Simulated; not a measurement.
# What DFT gives for ScCo2

```
Sc Co
1.0
     0.00000    3.71729    0.00000
     3.71729    0.00000    0.00000
     1.85864    1.85864   -4.51815
Sc Co
1 2
Direct
  0.00000 0.00000 0.00000
  0.75000 0.25000 0.50000
  0.25000 0.75000 0.50000
```

Single point with LDA, no spin polarisation. Cutoff 420 eV, PAW datasets, 10×10×10 Γ-centred k mesh, fermi-dirac filling (width 0.1 eV).

(1) What do density and ELF say about some of the short contacts?

(2) How is the charge shared?

(3) Metal or insulator?

(4) Is the cell too large or too small?

Origin: a known structure type with other elements, at an estimated volume, so it need not be a known compound. Caveats: no spin polarisation, so a magnetic state may lie lower; atoms or cell far from equilibrium.

## Answers

(1) Co–Co at 2.63 Å: least valence density 0.26 e/Å³ and ELF 0.30 there. Sc–Co at 2.93 Å: least valence density 0.16 e/Å³ and ELF 0.21 there. Both are smooth PAW fields, read partly inside the augmentation spheres.

(2) Bader charges in e: Sc +1.32, Co -0.66. In the mean Sc gives up most and Co takes most.

(3) It is a metal, with about 9.5 states/eV a cell as the mean within 0.25 eV of the Fermi level, mostly Co d (87 %).

(4) The pressure is -24.7 GPa (compression positive), so with the atoms held at these fractions the cell would first shrink. The principal stresses -26.1, -26.1, -21.8 GPa differ, so its shape would change too.

Cost: the run behind this (3 atoms in its input) needed 27 s of wall time on one thread of Arm Neoverse V1, with a peak memory of 0.45 GiB. Command: `dft run input.yaml --threads 1 --pin off --max-ram 2560MiB --backend cpu --events-out ev --progress --plain --runs-dir out`. The host was shared, so the time is rough. The program was a development build.
